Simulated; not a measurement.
CdTe:
```
CELL_PARAMETERS angstrom
      4.58346     0.00000     0.00000
     -2.29173     3.96939     0.00000
      0.00000     0.00000     7.51527
ATOMIC_POSITIONS crystal
  Cd 0.33333 0.66667 0.00027
  Cd 0.66667 0.33333 0.50027
  Te 0.33333 0.66667 0.37473
  Te 0.66667 0.33333 0.87473
```

Relaxed with PBEsol. Special points in fractions of this cell's reciprocal vectors: Γ (0.000, 0.000, 0.000); M (0.500, 0.000, 0.000); K (0.333, 0.333, 0.000); A (0.000, 0.000, 0.500); L (0.500, 0.000, 0.500); H (0.333, 0.333, 0.500).

List the band energies nearest the valence-band maximum at these points for PBEsol (plane waves, PAW).

In eV from the valence-band maximum; about four levels below and three above (degenerate sets whole), none deeper than 8.9 eV; points with the same levels are listed once.

```csv
k,below,above
Γ,-0.80 -0.80 -0.07 0.00 0.00,0.69 1.56 4.50 4.50
M,-2.73 -1.87 -1.44 -0.79,2.37 2.61 4.02
K,-3.05 -1.97 -1.97 -1.78,3.25 4.13 4.13
A,-0.43 -0.43 -0.43 -0.43,1.95 1.95 4.95 4.95 4.95 4.95
L,-1.44 -1.44 -1.39 -1.39,2.18 2.18 3.75 3.75
H,-2.50 -2.50 -1.17 -1.17,2.83 2.83 4.95 4.95
```

Space group P6_3mc (wurtzite). The workflow started from a Materials Project entry (that database holds measured and hypothetical structures alike); the Crystallography Open Database copy checked does not list it. It is not the phase usual at ambient conditions (space group No. 216). Symmetry was held in the PBEsol relaxation; its stability against distortions is not shown here. Scalar-relativistic: spin–orbit coupling is off unless named, which matters more the heavier the elements.

Potentials: the earlier of the program's two PAW sets. The files were generated under PBE; for other functionals the program regenerates the frozen cores, and for LDA and PBEsol the local potential too.
